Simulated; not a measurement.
The relaxed structure here is a generated cell of WSe2: the first start was made by a random draw of sites in a space group, and the end was not matched to a known phase here, so it may be hypothetical. Known forms of WSe2 include space group No. 194.

The end point of a relaxation of WSe$_{2}$. Computed with PBE (plane waves to 420 eV, PAW, scalar-relativistic).

```xyz
6
Lattice="5.4462 0.0000 0.0000 0.0000 5.4462 0.0000 0.0000 0.0000 5.4462" Properties=species:S:1:pos:R:3 pbc="T T T"
Se     1.3616     1.3616     1.3616
Se     4.0847     4.0847     1.3616
Se     4.0847     1.3616     4.0847
Se     1.3616     4.0847     4.0847
W      2.7231     2.7231     2.7231
W      0.0000     0.0000     0.0000
```

### Question
Determine the symmetry and give the standard cell with its independent sites.

### Answer
Space group Pn-3m, origin choice 1 (No. 224); a = b = c = 5.446 Å, α = β = γ = 90.00°

```
atom  site  symmetry       x       y       z
----  ----  --------  ------  ------  ------
Se      4b      .-3m  0.2500  0.2500  0.2500
W       2a      -43m  0.0000  0.0000  0.0000
```

This is the AFLOW prototype A2B_cP6_224_b_a (C3, as in Cu2O).

### Question
Give the shortest distances between elements (the closest pairs, up to four, under 3.6 Å).

### Answer
Se–W 2.36 Å.

```json
{
  "volume_per_atom": "26.92 Å³",
  "band_gap": "zero (metallic)",
  "Density of states at the Fermi level": "about 0.77 states/eV/atom (0.05 eV Fermi–Dirac broadening, 9×9×9 k-mesh)"
}
```

The run was done without spin polarisation, so magnetism was not tested.

The run could not lose the symmetry of its start, so the end can be a saddle point.
